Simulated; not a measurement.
The computed numbers are results of PBE, scalar-relativistic (no spin polarisation) in a plane-wave PAW code at 600 eV, Γ-centred 8×8×8 mesh, 0.05 eV Gaussian smearing. The datasets are the program's generated set soft_2.

A crystal of composition X2Si, relaxed at this level of theory, gives this pattern between 10° and 80°.

Cu Kα1 powder pattern (kinematic, no thermal factors).
```tsv
2θ (°)	relative intensity
18.72	1
21.64	89
30.80	100
37.96	30
44.11	19
49.65	42
54.77	41
64.16	13
68.57	21
72.85	18
77.03	12
```

Problem. Which lattice and cell does the pattern come from?

Solution. Cubic, space group Fm-3m (No. 225), a = 8.205 Å, b = 8.205 Å, c = 8.205 Å, α = 90.00°, β = 90.00°, γ = 90.00°. The line positions fix the lattice at most, not the space group, and lines under 1 % of the strongest aren't listed; this is the group of the computed cell.

The calculation on X2Si, where X is one element, gave:

```
Band gap                                              : zero (semimetal)
Density of states at the Fermi level                  : about 0.01 states/(eV·atom) (so small a value isn't resolved on this mesh)
Bader charges                                         : X 1.02; Si -2.03 e
Formation energy from the elements (0 K, uncorrected) : -0.14 eV/atom
Bulk modulus (Birch–Murnaghan)                        : 19.3 GPa
Pressure derivative B0′                               : 4.0
```

Sites: X on 8c, Si on 4a.

Problem. Which element is X?
A. Th
B. Ac
C. Ra
D. Fr

Solution. C. X is Ra, so the compound is Ra2Si.

The start was a prototype's sites filled with these elements, not a measured cell.

Spin–orbit coupling, which matters for such heavy elements, is left out.

Cost: 8 of the runs behind this (PBE single point; inputs of 3 atoms) took 4.8 to 35 s of wall time each (median 5.6 s), on 2 threads (processor not recorded). Launch command: `dft run input.yaml --threads 2 --pin off --max-ram 3072MiB --backend cpu --events-out ev --progress --plain --runs-dir out`. The program was a development build.
